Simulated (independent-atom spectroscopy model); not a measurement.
**X-ray reflectivity of Nb₂O₅ / LiF / TiO₂ / CdTe / MgO**

Simulated: specular X-ray reflectivity by Parratt recursion with Névot-Croce roughness and Henke factors; no beam divergence or background; θ is the grazing angle of incidence, not 2θ. Photon energy 17479.3 eV; layers from the top.

| layer | density (g/cm³) | thickness (nm) | roughness of its top (nm) |
| --- | --- | --- | --- |
| Nb₂O₅ | 4.18 | 4.07 | 0.7 |
| LiF | 2.6 | 5.15 | 0.7 |
| TiO₂ | 3.63 | 34.1 | 0.35 |
| CdTe | 5 | 18.4 | 0.82 |
| MgO | 3.58 | substrate | 0.24 |

(θ (°), log₁₀ R): (0.060, 0.00), (0.070, -0.01), (0.080, -0.01), (0.090, -0.01), (0.100, -0.01), (0.110, -0.02), (0.120, -0.04), (0.130, -1.22), (0.140, -1.13), (0.150, -1.00), (0.160, -1.99), (0.170, -1.54), (0.180, -1.53), (0.190, -1.39), (0.200, -1.69), (0.210, -1.70), (0.220, -1.48), (0.230, -1.71), (0.240, -1.92), (0.250, -1.85), (0.260, -1.97), (0.270, -2.03), (0.280, -2.13), (0.290, -2.48), (0.300, -2.46), (0.310, -2.38), (0.320, -2.74), (0.330, -3.13), (0.340, -2.95), (0.350, -3.14), (0.360, -3.33), (0.370, -3.34), (0.380, -3.71), (0.390, -3.42), (0.400, -3.22), (0.410, -3.57), (0.420, -3.74), (0.430, -3.35), (0.440, -3.43), (0.450, -3.70), (0.460, -3.62), (0.470, -3.72), (0.480, -3.97), (0.490, -3.79), (0.500, -3.86), (0.510, -4.58), (0.520, -4.63), (0.530, -4.31), (0.540, -4.87), (0.550, -5.88), (0.560, -5.13), (0.570, -5.67), (0.580, -4.73), (0.590, -4.62), (0.600, -5.01), (0.610, -4.43), (0.620, -4.19), (0.630, -4.45), (0.640, -4.61), (0.650, -4.27)

The reflectivity stays below one half from 0.13° on. Away from its ends the grid shows 15 minima deeper than 0.02 in log₁₀ R, and log₁₀ R is -4.3 at 0.65°. Above the critical angle this step would barely resolve the fastest fringes.
